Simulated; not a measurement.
## Si3Bi2Te2: balancing the decomposition

Method: DFT PBE, scalar-relativistic, plane waves, PAW. All cells share a 420 eV cutoff and Γ-centred k meshes spaced about 0.3 Å⁻¹ or finer (0.25 for metals, 2π included). No spin polarisation.

The zero of energy is the elements' standard structures at the same level; no fitted shifts are applied.

These are static total energies at zero pressure. No dispersion correction is applied, so the spacing and binding between layers, chains or molecules are poorly described (Si3Bi2Te2 P-3m1, Bi2Te3 R-3m). Spin–orbit coupling, which can matter for Bi and Te, is left out. The reference form of Te is held partly by dispersion forces, which this level lacks.

A trial structure of Si3Bi2Te2 (reached from: a cell proposed by chemical analogy; relaxed: space group P-3m1 (No. 164), a = 4.038 Å, c = 14.933 Å) has a formation energy of 0.185 eV/atom. It holds Si–Si pairs (shortest 2.32 Å). At its composition the lowest mixture among the elements and 8 reference phases computed alike (others may be missing) consists of these:

```
        phase   source  ΔE_f (eV/atom)
   Si (solid)  element          -0.001
Bi4Te3 (R-3m)      COD          -0.174
Bi2Te3 (R-3m)      COD          -0.241
```

The lowest database cell of Si (-0.001) lies slightly below the reference, hence the non-zero entry.

Task: Write the balanced decomposition and find its energy per atom, per formula unit and per mole of formula units.

Result: Balancing Si, Bi and Te gives 3 Si3Bi2Te2 → 9 Si + Bi4Te3 + Bi2Te3. The left side holds 21 atoms, and the products take 9/21 (Si), 7/21 (Bi4Te3) and 5/21 (Bi2Te3) of them. The mixture therefore lies at 9/21 × (-0.001) + 7/21 × (-0.174) + 5/21 × (-0.241) = -0.116 eV/atom. The reaction energy is -0.116 − (0.185) = -0.301 eV/atom. Times 7 atoms that is -2.107 eV per Si3Bi2Te2, and times 96.485 it is -203 kJ per mole of Si3Bi2Te2. Decomposition is downhill, so the trial structure is unstable against this mixture.
